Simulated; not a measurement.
A metal film that reacts with Si consumes substrate; on a shallow junction the depth consumed per thickness of contact matters as much as the driving force.

The yardstick is CoSi2. 5 nm of metal is deposited and fully reacted. All products have no gap at this level.

Where the numbers come from: volume per atom: r²SCAN, relaxed cell; metal volume, Si volume: r²SCAN, the element in its room-temperature structure; ΔH_f: r²SCAN, 0 K, against the elements in the same set-up, no fitted corrections.

Model phases, started by placing the elements on a structure type or from a typed cell, with no claim that they are known: RuSi (CsCl type); NbSi (rock salt). Runs started from generated or typed cells of the structure named: NiSi2; CoSi; CoSi2. Not checked to be the ambient phase: Mo5Si3 (I4/mcm, tI32); YSi2 (P6/mmm, hP3); VSi2 (P6₄22, hP9). No claim is made that these are known or stable phases: NbSi2 (P6₄22, hP9). Over 15 meV/atom above the lowest phase of their formula at hand: YSi2 (P6/mmm, hP3) (17 meV/atom, r²SCAN). Run without spin polarisation: NiSi2, CoSi, CoSi2, VSi2 (P6₄22, hP9). Spin–orbit coupling is left out unless named. No other phase of the formula is at hand at the same level beside Mo5Si3 (I4/mcm, tI32). ΔH_f counts from the lowest computed solid of each element: Co (double hcp, P6_3/mmc, ferromagnetic; it came out below the usual hcp cell in these runs), Mo (Im-3m), Nb (Im-3m), Ni (Fm-3m, ferromagnetic), Ru (P6_3/mmc), Si (Fd-3m), V (Im-3m), Y (P6_3/mmc).

Definitions used: Si consumed = metal thickness × y × V(Si)/V(metal); product = metal thickness × (1 + y) × V/V(metal); ratio = consumed/product; volume change = product/(metal + consumed) − 1.

```csv
crystal,Si atoms per metal atom,V (Å³/atom),V of the metal (Å³/atom),V of Si (Å³/atom),ΔH_f (eV/atom),Si consumed (nm),product thickness (nm),consumed per nm of product,volume change (%)
"Mo5Si3 (I4/mcm, tI32)",0.600,14.22,15.63,20.17,−0.401,3.87,7.28,0.53,−18
NiSi2 (Fm-3m),2.000,13.01,10.52,20.17,−0.351,19.17,18.55,1.03,−23
CoSi (P2₁3),1.000,10.52,10.61,20.17,−0.488,9.51,9.92,0.62,−32
"YSi2 (P6/mmm, hP3)",2.000,19.13,33.49,20.17,−0.564,6.02,8.57,0.70,−22
"NbSi2 (P6₄22, hP9)",2.000,14.56,18.00,20.17,−0.536,11.21,12.13,0.92,−25
"CoSi2 (Fm-3m), reference",2.000,12.51,10.61,20.17,−0.406,19.01,17.69,1.07,−26
RuSi (CsCl type),1.000,12.36,13.50,20.17,−0.652,7.47,9.16,0.82,−27
"VSi2 (P6₄22, hP9)",2.000,12.49,13.26,20.17,−0.464,15.21,14.13,1.08,−30
NbSi (rock salt),1.000,16.95,18.00,20.17,−0.235,5.60,9.42,0.59,−11
```

Q: Check the column «consumed per nm of product» against the rules: one row is wrong. Find and correct it.

A: The row of CoSi shows 0.62. From its own inputs, Si consumed per nm of product: 9.51/9.92 = 0.96. The other rows agree with the rules.

With the correction: By Si consumed per nm of product (lowest first): Mo5Si3 (I4/mcm, tI32) (0.53 ± 0.017), NbSi (rock salt) (0.59 ± 0.019), YSi2 (P6/mmm, hP3) (0.70 ± 0.022), RuSi (CsCl type) (0.82 ± 0.026), NbSi2 (P6₄22, hP9) (0.92 ± 0.029) ≈ CoSi (0.96 ± 0.030), NiSi2 (1.03 ± 0.033) ≈ CoSi2 (1.07 ± 0.034) ≈ VSi2 (P6₄22, hP9) (1.08 ± 0.034). The ± follows from allowances picked for this note (volume per atom 1 %, 3 % for the model), carried to first order and added in quadrature; ≈ joins neighbours closer than their two ± added in quadrature. At the edge of that rule, so that a last digit could turn the call: NbSi2 (P6₄22, hP9) and CoSi. 6 of the 8 others clearly beat the reference on this figure.

Which phase forms first is kinetic; barrier heights, resistivities and agglomeration are not treated. Phases over 50 meV/atom above the lowest one at hand were not drawn (by r²SCAN where it compared them, else by the largest value; a layered or molecular lowest phase counts only with a dispersion term); other phases could lie lower still. Rows were sampled with a lean to familiar crystals, related or not, whatever their agreement with measurement; tables with many equal figures were not kept. Limits of the draw: ΔH_f under −0.03 eV/atom; for ΔH_f, runs without a dispersion term, no Mn, and, Co apart, elements whose lowest cell is their usual one. As a rule kept out of such tables: 4f compounds, open-shell compounds run without a Hubbard term, cells found unstable in the tests at hand, cells close to a higher symmetry, and runs set to a pressure or over 12 % in volume from the crystal's fullest run.
